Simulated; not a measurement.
How far is this TiGe₄ from the hull?

These are results of DFT PBE, scalar-relativistic, plane waves, PAW, not measurements. Settings: cutoff 420 eV, Γ-centred meshes spaced at most about 0.3 Å⁻¹, and about 0.25 Å⁻¹ or finer for metals (2π included), Gaussian smearing. No spin polarisation.

The zero of energy is the elements' standard structures at the same level; no fitted shifts are applied.

Temperature and zero-point effects are left out.

The competitors are the elements and 6 reference phases of this chemical system (from databases or known types: Ti3Ge, Ti5Ge3, Ti5Ge4, Ti6Ge5, TiGe, TiGe2), relaxed at the same level; other known phases may be missing.

The candidate was reached from: GeF4 type (I-43m), changed on relaxing.

```yaml
crystal:
  lattice:
    - [-2.94071, 2.94071, 2.94071]
    - [2.94071, -2.94071, 2.94071]
    - [2.94071, 2.94071, -2.94071]
  atoms:
    - { symbol: Ti, position: [0.00000, 0.00000, 0.00000] }
    - { symbol: Ge, position: [0.50000, 0.50000, 0.50000] }
    - { symbol: Ge, position: [0.50000, 0.00000, 0.00000] }
    - { symbol: Ge, position: [0.00000, 0.00000, 0.50000] }
    - { symbol: Ge, position: [0.00000, 0.50000, 0.00000] }
```

The lowest competing mixture at this composition:

```csv
phase,space group,source,share of atoms,ΔE_f (eV/atom)
Ge,-,element,0.4000,-0.0032
TiGe2,Fddd (No. 70),COD,0.6000,-0.424
```

The lowest database cell of Ge (-0.0032) lies slightly below the reference, hence the non-zero entry.

Problem. What are the hull's energy here, the candidate's formation energy and its margin?

Solution. The hull lies at -0.256 eV/atom, the weighted sum of the last column. The candidate has -0.072 eV/atom, which is 184 meV/atom above it (183 meV/atom from unrounded values). The candidate matches no cell in the subsets of the Crystallography Open Database and the Materials Project at hand. It is metastable at best. Whether it is a true minimum wasn't tested by phonons.
